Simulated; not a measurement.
SnTe (rock salt)

```yaml
crystal:
  lattice:
    - [0.00000, 3.20463, 3.20463]
    - [3.20463, 0.00000, 3.20463]
    - [3.20463, 3.20463, 0.00000]
  atoms:
    - { symbol: Te, position: [0.00000, 0.00000, 0.00000] }
    - { symbol: Sn, position: [0.50000, 0.50000, 0.50000] }
```

In each cell atom 2 (Sn, nearest neighbour Te at 3.205 Å; its periodic images, 4.5 Å or more away, move with it) moves by s·(0.000, 0.000, 1.000) (along Cartesian z), the rest being held.

Level of theory: PBE (plane waves to 420 eV, PAW, scalar-relativistic). k mesh 10×10×10 (Γ-centred), Fermi-Dirac smearing 0.05 eV. The energy includes the smearing's −TS. SnTe was relaxed with its symmetry unable to fall. Spin-orbit coupling is left out, though Te is heavy. The PAW data are the program's earlier set. The zero of ΔE is the undisplaced structure.

```tsv
s (Å)	ΔE (meV/cell)
-0.320	withheld
-0.256	10.9
-0.192	1.7
-0.128	-0.8
-0.064	-0.5
0.000	0.0
0.064	-0.5
0.128	-0.8
0.192	1.7
0.256	10.9
0.320	withheld
```

Q: Fit an even polynomial form (powers 2, 4) to the given rows and predict ΔE at s = 0.320.

A: Least squares on the 9 given rows: ΔE = (-114.2)·s² + (4285)·s⁴, in meV/cell with s in Å; root-mean-square residual 0.07 meV/cell. At 0.320 the fit gives 33.2 meV/cell; the calculation gives 31.1 meV/cell, so the extrapolation is off by 2.1 (+6.8 %). The quadratic term alone would give -11.7 meV/cell: it is negative, as the undisplaced cell is unstable along this move.

(For displaced atoms, the force is minus the slope of the energy, and its curvature is a force constant, which sets phonon frequencies.)
